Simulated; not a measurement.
Starting cell, a slab of four WSe2 layers with vacuum between its periodic images (space group P-3m1):

```yaml
crystal:
  lattice:
    - [3.24924, 0.00000, 0.00000]
    - [-1.62462, 2.81392, 0.00000]
    - [0.00000, 0.00000, 34.56407]
  atoms:
    - { symbol: W, position: [0.66667, 0.33333, 0.90725] }
    - { symbol: W, position: [0.33333, 0.66667, 0.09275] }
    - { symbol: W, position: [0.66667, 0.33333, 0.27808] }
    - { symbol: W, position: [0.33333, 0.66667, 0.72192] }
    - { symbol: Se, position: [0.33333, 0.66667, 0.95548] }
    - { symbol: Se, position: [0.66667, 0.33333, 0.04452] }
    - { symbol: Se, position: [0.33333, 0.66667, 0.32622] }
    - { symbol: Se, position: [0.66667, 0.33333, 0.67378] }
    - { symbol: Se, position: [0.66667, 0.33333, 0.77016] }
    - { symbol: Se, position: [0.33333, 0.66667, 0.22984] }
    - { symbol: Se, position: [0.66667, 0.33333, 0.14098] }
    - { symbol: Se, position: [0.33333, 0.66667, 0.85902] }
```

The atoms are displaced by Q × the pattern below (from a DFPT mode at Γ, largest move 1; Q in Å), at fixed cell. It is one choice among 4 patterns that are degenerate or nearly so, since the layers couple weakly.

| atom | x | y | z |
|---|---|---|---|
| W1 | 0.000 | 0.464 | 0.000 |
| W2 | 0.000 | 0.858 | 0.000 |
| W3 | 0.000 | -0.046 | 0.000 |
| W4 | 0.000 | -0.027 | 0.000 |
| Se5 | 0.000 | -0.540 | 0.000 |
| Se6 | 0.000 | -1.000 | 0.000 |
| Se7 | 0.000 | 0.055 | 0.000 |
| Se8 | 0.000 | 0.032 | 0.000 |
| Se9 | 0.000 | 0.032 | 0.000 |
| Se10 | 0.000 | 0.054 | 0.000 |
| Se11 | 0.000 | -1.000 | 0.000 |
| Se12 | 0.000 | -0.541 | 0.000 |

These are LDA (plane waves to 420 eV, PAW, scalar-relativistic) values and carry that method's errors. k mesh 9×9×1 (Γ-centred), Fermi-Dirac smearing 0.05 eV. E stands for the smeared free energy. Spin-orbit coupling is left out, though W is heavy. This structure of WSe2 comes from the Materials Project and wasn't matched to a measured cell, so whether it has been observed is unchecked; the measured ambient cells at hand are of the bulk crystal and have space group No. 194. WSe2 is run without spin polarisation. WSe2 was relaxed with its symmetry unable to fall. ΔE is measured from the undisplaced structure.

```csv
Q (Å),ΔE (meV/cell)
-0.180,1290
-0.150,913
-0.120,595
-0.090,339
-0.060,153
-0.030,39
0.000,0
0.030,39
0.060,157
0.090,355
0.120,632
0.150,989
0.180,withheld
```

### Question
Fit a polynomial form (powers 2, 3, 4) to the given rows and predict ΔE at Q = 0.180.

### Answer
Least squares on the 12 given rows: ΔE = (43220)·Q² + (11170)·Q³ + (-42890)·Q⁴, in meV/cell with Q in Å; root-mean-square residual 0.4 meV/cell. At 0.180 the fit gives 1420 meV/cell; the calculation gives 1423 meV/cell, so the extrapolation is off by -3 (-0.2 %). The quadratic term alone would give 1400 meV/cell.

(A displaced cell: forces are minus the slopes of the energy, force constants its curvatures, and phonons follow from these.)
